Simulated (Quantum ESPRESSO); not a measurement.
Field gradients of BaTiO$_{3}$ from the PAW reconstruction of the field gradient on a scalar-relativistic PBE ground state (a modified build of Quantum ESPRESSO, JTH datasets). The input of pw.x:

```
&CONTROL
  calculation = 'scf'
  prefix = 'x'
  pseudo_dir = './pseudo'
  outdir = './out'
  tprnfor = .true.
/
&SYSTEM
  ibrav = 0
  nat = 5
  ntyp = 3
  ecutwfc = 45
  ecutrho = 180
  occupations = 'fixed'
  nbnd = 24
/
&ELECTRONS
  conv_thr = 1e-11
/
ATOMIC_SPECIES
Ba 137.327 Ba.GGA_PBE-JTH.UPF
Ti 47.867 Ti.GGA_PBE-JTH.UPF
O 15.999 O.GGA_PBE-JTH.UPF
CELL_PARAMETERS angstrom
    4.047756800000     0.000000000000     0.000000000000
    0.000000000000     4.047756800000     0.000000000000
    0.000000000000     0.000000000000     3.927526400000
ATOMIC_POSITIONS crystal
Ba     0.500000000000     0.500000000000     0.500000000000
Ti     0.000000000000     0.000000000000     0.000000000000
O      0.500000000000     0.000000000000     0.000000000000
O      0.000000000000     0.500000000000     0.000000000000
O      0.000000000000     0.000000000000     0.500000000000
K_POINTS automatic
6 6 6 0 0 0
```
The cell was made here from a computed Materials Project entry: strained by -2 % along the cube axis and by +1 % across it, atoms relaxed (PBE without dispersion, pw.x of Quantum ESPRESSO, symmetry kept). The parent is BaTiO3 in Pm-3m. Stability against distortions was not tested. The run has no spin polarisation.

Vzz is the sum of three terms, each taken along its main axis: the smooth valence density, the ions (nucleus and frozen core) with the augmentation charges of all other spheres, and the all-electron minus smooth density in the atom's own sphere. The split hangs on the datasets.  Cores are frozen. Against all-electron runs on small test molecules, this scheme's |Vzz| missed by −2 to +6 % on O. Ba, Ti had no test against all-electron runs. Spin–orbit coupling is left out, a limit on Ba.

| site | smooth valence density | ions and other spheres | own sphere | Vzz (a.u.) |
|---|---|---|---|---|
| Ba (atom 1) | -0.001 | 0.002 | ? | ? |
| Ti (atom 2) | -0.044 | 0.038 | ? | ? |
| O1 (atoms 3, 4) | -0.236 | 0.312 | ? | ? |
| O2 (atom 5) | -0.322 | 0.371 | ? | ? |

Question: What belongs in the gaps?

Answer: 
- Ba (atom 1), own sphere: -0.029
- Ba (atom 1), Vzz (a.u.): -0.028
- Ti (atom 2), own sphere: -0.298
- Ti (atom 2), Vzz (a.u.): -0.305
- O1 (atoms 3, 4), own sphere: 0.230
- O1 (atoms 3, 4), Vzz (a.u.): 0.306
- O2 (atom 5), own sphere: 0.113
- O2 (atom 5), Vzz (a.u.): 0.162
